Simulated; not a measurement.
PaBr2 (MoSi2-type structure)

Computed with an electronic-structure code (plane waves, PAW, 420 eV cutoff): PBEsol, scalar-relativistic, collinear spin, Γ-centred 12×12×12 mesh, 0.05 eV Gaussian smearing; PAW files: the program's generated set soft_2.

```yaml
crystal:
  lattice:
    - [-1.75052, 1.75052, 6.51738]
    - [1.75052, -1.75052, 6.51738]
    - [1.75052, 1.75052, -6.51738]
  atoms:
    - { symbol: Pa, position: [0.00000, 0.00000, 0.00000] }
    - { symbol: Br, position: [0.36790, 0.36790, 0.00000] }
    - { symbol: Br, position: [0.63210, 0.63210, 0.00000] }
```

The cell came from substitution into a structure type; whether the compound takes it is for experiment to say.

Magnetic state: ferromagnetic, site spin moments Pa 1.28 μB.

The cell is relaxed to zero pressure at this level.

Path: Γ–X–P–N–Γ–M–S | S0–Γ | X–R | G–M, with Γ = (0.000, 0.000, 0.000), X = (0.000, 0.000, 0.500), P = (0.250, 0.250, 0.250), N = (0.000, 0.500, 0.000), M = (0.500, 0.500, -0.500), S = (0.268, 0.732, -0.268), S0 = (-0.268, 0.268, 0.268), R = (-0.036, 0.036, 0.500), G = (0.500, 0.500, -0.036) in reciprocal vectors of the calculation's cell.

Is it a metal or an insulator, and if it has a gap, where are the band edges on this path?

A metal: bands cross the Fermi level.

Levels between -3 and 5 eV from the Fermi level at the path's named points:
```tsv
point	spin	below E_F (eV)	above E_F (eV)
Γ	up	-2.55 -0.52	0.11 0.20 0.20 0.42 0.65 0.91 1.12 1.12 4.14 4.23 4.46 4.46
Γ	down	-1.93 -0.02	0.63 0.84 0.84 0.98 1.13 1.22 2.00 2.00 4.40 4.60 4.83 4.83
X	up	-0.17	0.04 0.04 0.66 0.75 0.76 0.99 1.06 2.29 3.12 3.52 4.09
X	down		0.29 0.96 0.96 1.18 1.38 1.38 1.59 1.60 2.53 3.41 3.82 4.36
P	up	-0.10	0.04 0.04 0.65 0.75 0.75 0.99 1.10 2.62 2.77 2.77 4.64
P	down		0.37 0.96 0.96 1.17 1.38 1.38 1.59 1.64 2.89 3.02 3.02 4.93
N	up	-1.48 -0.20 -0.09	0.10 0.43 0.85 1.02 1.16 1.45 2.16 2.86 3.99
N	down	-0.89	0.36 0.62 0.79 1.25 1.42 1.54 1.75 1.90 2.55 3.17 4.50
M	up	-2.57 -0.50 -0.32	0.18 0.18 0.42 0.66 1.08 1.08 2.66 4.02 4.24 4.65 4.65
M	down	-1.95	0.01 0.15 0.82 0.82 0.98 1.16 1.96 1.96 3.06 4.23 4.61
S and S0	up	-1.55 -0.15 -0.06	0.04 0.43 0.83 1.01 1.15 1.44 2.19 2.84 3.86
S and S0	down	-0.96	0.46 0.54 0.78 1.24 1.38 1.53 1.77 1.89 2.58 3.15 4.34
R and G	up	-0.14	0.03 0.08 0.63 0.74 0.76 0.98 1.03 2.35 3.12 3.53 4.19
R and G	down		0.35 0.95 0.96 1.14 1.36 1.38 1.57 1.58 2.61 3.41 3.83 4.45
```

Semilocal functionals without a Hubbard U often give a metal, as here, for f-electron compounds that are insulators. These numbers lack spin–orbit coupling. The run wasn't fully tested for a lower electronic state. Site moments are of spin, integrated over atomic spheres. The structure is layered, and this functional has no dispersion term, so the layers' spacing is poorly fixed, often too long, and so is what hangs on it. Only parallel moments were tried, so the real magnetic order may be another.

Run time: a run of the calculation behind this (3 atoms in its input, 2 SCF iterations) needed 27 s (wall time) on 4 threads of Arm Neoverse V2, with a peak memory of 1.4 GiB. Command: `dft run input.yaml --threads 4 --pin off --max-ram 4096MiB --backend cpu --events-out ev --progress --plain --runs-dir out`. The host was shared, and the program was a development build.
